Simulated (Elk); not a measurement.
An Elk run on ZrZn with settings drawn from a wide range, so not all are converged; totals and levels move with the basis, and no second program has checked them. All numbers below come from DFT, AM05, all-electron APW+lo, Dirac cores, scalar-relativistic bands with second-variational spin-orbit coupling in Elk 11.2.3 with local patches. Elk's input is in atomic units.

Command: `OMP_NUM_THREADS=1 elk`

```
tasks
  0
  110
  115
  21

xctype
  30

rgkmax
  6.5

gmaxvr
  12

lmaxapw
  8

lmaxo
  7

lmaxi
  2

nrmtscf
  2.5

nempty
  4

epspot
  1e-05

epsengy
  1e-05

maxscl
  100

swidth
  0.008

stype
  3

lradstp
  2

mixtype
  3

hmaxvr
  6

tforce
  .true.

spinorb
  .true.

sppath
  './'

avec
  6.30412635175 0.00000000000 0.00000000000
  0.00000000000 6.30412635175 0.00000000000
  0.00000000000 0.00000000000 6.30412635175

atoms
  2
  'Zr.in'
  1
  0.500000000000 0.500000000000 0.500000000000   0.000 0.000 0.000
  'Zn.in'
  1
  0.000000000000 0.000000000000 0.000000000000   0.000 0.000 0.000

ngridk
  5 5 5

plot1d
  8 30
  0.0000000000 0.0000000000 0.0000000000
  0.0000000000 0.5000000000 0.0000000000
  0.5000000000 0.5000000000 0.0000000000
  0.0000000000 0.0000000000 0.0000000000
  0.5000000000 0.5000000000 0.5000000000
  0.0000000000 0.5000000000 0.0000000000
  0.5000000000 0.5000000000 0.5000000000
  0.5000000000 0.5000000000 0.0000000000
```

Muffin-tin radii in the species files: Zr 2.08, Zn 1.92 bohr.

The cell comes from COD entry 1540230, which wasn't checked; take it as a given geometry.

Q: What does the run give?

A: It refused before any iteration.
```
Error(init0): requested spin-polarised run with spin-unpolarised
 exchange-correlation functional
```

The Elk run behind this (2 atoms in its input) lasted 0.02 s of wall time on one thread (processor not recorded).
